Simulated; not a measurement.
Here is the system:

Gd2O3:
```cif
data_Gd4O6
_chemical_formula_sum 'Gd4 O6'
_space_group_name_H-M_alt 'P 1'
_space_group_IT_number 1
_cell_length_a 6.90710
_cell_length_b 6.90710
_cell_length_c 6.40523
_cell_angle_alpha 62.396
_cell_angle_beta 117.604
_cell_angle_gamma 148.906
loop_
_space_group_symop_operation_xyz
  'x, y, z'
loop_
_atom_site_label
_atom_site_type_symbol
_atom_site_fract_x
_atom_site_fract_y
_atom_site_fract_z
_atom_site_occupancy
Gd1 Gd 0.62622 0.37378 0.95924 1
Gd2 Gd 0.37378 0.62622 0.04076 1
O1 O 0.75000 0.25000 0.75000 1
O2 O 0.42724 0.57276 0.76056 1
O3 O 0.57276 0.42724 0.23944 1
Gd3 Gd 0.12622 0.87378 0.45924 1
Gd4 Gd 0.87378 0.12622 0.54076 1
O4 O 0.25000 0.75000 0.25000 1
O5 O 0.92724 0.07276 0.26056 1
O6 O 0.07276 0.92724 0.73944 1
```
The run started spin-polarised and ended in an antiferromagnetic order.

This is the PBEsol-relaxed structure.

Q: All from PBEsol (plane waves, PAW), unless another level is named. Give the formation energy from the elements (no fitted shifts).

A: -3.47 eV/atom.

Q: Next, the band gap?

A: 3.31 eV (direct).

Q: Give the valence-band maximum.

A: at Γ.

Q: And the weight of the conduction-edge state by species (Voronoi cells)?

A: Gd 89 %, O 11 %.

Space group P-3m1. The first step of the workflow began from a Materials Project structure, measured or hypothetical; the Crystallography Open Database copy checked does not list it. COD files the formula under space group No. 199, 206, so this cell is another polymorph or a model. Its standing as an ambient phase is unchecked. The cell was relaxed with PBEsol under the symmetry of its start, as lowered by the spin order; whether a distortion lowers the energy is not shown. The final state is antiferromagnetic, chosen from 5 collinear starts compared on coarse meshes (ties went to the first, and starts can fall back to one state), not a proven ground state. Caveat: open 4f shells can settle in a state that is not the lowest. No Hubbard U is applied. Point labels and valley counts follow the cell and symmetry of the run, lower than the named group. The references are the lowest solids computed at this level, not always the standard phases (solids in place of the gases). The gadolinium reference is the hcp metal in an antiferromagnetic order, whereas the real metal orders ferromagnetically. Spin–orbit coupling is left out wherever it is not named.

Potentials: the later of the program's two PAW sets.
